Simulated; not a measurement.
# PaAg (NaTl-type structure)

Level of theory: DFT, LDA, scalar-relativistic, collinear spin; plane waves to 420 eV with PAW datasets, 8×8×8 k-mesh, Gaussian smearing of 0.05 eV; PAW files: the program's generated set soft_2.

```
CELL_PARAMETERS angstrom
0.00000 3.44240 3.44240
3.44240 0.00000 3.44240
3.44240 3.44240 0.00000
ATOMIC_POSITIONS crystal
Pa 0.75000 0.75000 0.75000
Pa 0.50000 0.50000 0.50000
Ag 0.00000 0.00000 0.00000
Ag 0.25000 0.25000 0.25000
```

The structure was built from a prototype; whether the compound forms in it isn't claimed.

Magnetic state: non-magnetic, site spin moments none.

Problem. Which orbitals carry the states at the Fermi level, and how many states are there?

Solution. Within 0.1 eV of it: Pa 5f 69 %, Pa 6d 22 % (shares among the projected shells; no valence p shell of Pa is among them). The density of states at the Fermi level is about 10 states/eV per cell, averaged over 0.3 eV.

Density of states (tetrahedra, averaged over 0.3 eV; states/eV per cell of 4 atoms; energy in eV from the Fermi level; projections on Löwdin-orthogonalised atomic orbitals, summed over sites):

```
    E  total  Pa 5f down  Pa 5f up  Ag 4d up  Ag 4d down  Pa 6d up
-7.30    0.0         0.0       0.0       0.0         0.0       0.0
-7.00    0.1         0.0       0.0       0.0         0.0       0.0
-6.70    1.2         0.0       0.0       0.4         0.4       0.1
-6.40   12.4         0.1       0.1       5.2         5.2       0.6
-6.10   17.7         0.1       0.1       7.9         7.9       0.5
-5.80    9.1         0.1       0.1       3.8         3.8       0.3
-5.50    8.9         0.1       0.1       4.0         4.0       0.2
-5.20    9.4         0.0       0.0       4.4         4.4       0.1
-4.90    9.3         0.0       0.0       4.4         4.4       0.1
-4.60    0.8         0.0       0.0       0.2         0.2       0.0
-4.30    1.0         0.0       0.0       0.1         0.1       0.1
-4.00    3.3         0.0       0.0       0.4         0.4       0.7
-3.70    1.1         0.0       0.0       0.1         0.1       0.3
-3.40    2.8         0.1       0.1       0.2         0.2       0.8
-3.10    1.3         0.0       0.0       0.1         0.1       0.4
-2.80    0.7         0.0       0.0       0.0         0.0       0.2
-2.50    0.7         0.0       0.0       0.0         0.0       0.3
-2.20    2.6         0.2       0.2       0.1         0.1       0.9
-1.90    3.7         0.3       0.3       0.1         0.1       1.1
-1.60    3.4         0.4       0.4       0.1         0.1       0.9
-1.30    2.7         0.5       0.5       0.0         0.0       0.6
-1.00    1.0         0.2       0.2       0.0         0.0       0.2
-0.70    0.2         0.0       0.0       0.0         0.0       0.0
-0.40    4.4         1.1       1.1       0.1         0.1       0.8
-0.10   10.5         3.4       3.4       0.2         0.2       1.3
 0.20   11.6         4.7       4.7       0.1         0.1       0.8
 0.50    9.4         3.3       3.3       0.2         0.2       0.9
 0.80    8.4         3.3       3.3       0.1         0.1       0.6
 1.10    9.9         4.0       4.0       0.1         0.1       0.6
 1.40   10.7         4.3       4.3       0.1         0.1       0.5
 1.70   17.0         7.3       7.3       0.1         0.1       0.7
 2.00    9.3         3.5       3.5       0.1         0.1       0.8
 2.30   11.9         4.0       4.0       0.1         0.1       1.4
 2.60    5.4         1.4       1.4       0.0         0.0       1.0
 2.90    4.5         0.8       0.8       0.0         0.0       1.1
 3.20    3.3         0.6       0.6       0.0         0.0       0.7
 3.50    2.8         0.4       0.4       0.0         0.0       0.6
 3.80    1.6         0.2       0.2       0.0         0.0       0.5
 4.10    2.1         0.2       0.2       0.0         0.0       0.6
 4.40    2.5         0.2       0.2       0.0         0.0       0.7
 4.70    1.4         0.1       0.1       0.0         0.0       0.4
 5.00    2.6         0.2       0.2       0.0         0.0       0.7
 5.30    1.4         0.1       0.1       0.0         0.0       0.4
 5.60    3.7         0.2       0.2       0.0         0.0       0.7
 5.90    2.2         0.1       0.1       0.0         0.0       0.5
```

For elements this heavy, spin–orbit coupling would shift levels and gaps; it isn't included here. The starting moments died out; a magnetic state reached from other starts isn't excluded.

Cost: the run behind this (4 atoms in its input, 2 SCF iterations) took 38 s of wall time on 4 threads (processor not recorded). The program was a development build.
